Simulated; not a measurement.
According to PBE in a plane-wave PAW code, LaAs in the rock salt structure (Fm-3m) relaxes to a = 6.195 Å. La has 6 nearest neighbours from 3.10 Å (octahedral); As has 6 nearest neighbours from 3.10 Å (octahedral). Against the elements it lies at -1.57 eV/atom, with no fitted shifts.

Electronic character: metallic (no gap).

The first step of the workflow began from a Materials Project structure, measured or hypothetical; the Crystallography Open Database files this formula in space group No. 225, but the cells were not matched. Its standing as an ambient phase is unchecked. The cell was relaxed with PBE under the symmetry of its start; whether a distortion lowers the energy is not shown. A small band overlap can be real or an error of a semilocal functional. The references are the lowest solids computed at this level, not always the standard phases. Scalar-relativistic: spin–orbit coupling is off unless named, which matters more the heavier the elements.

Potentials: the later of the program's two PAW sets.
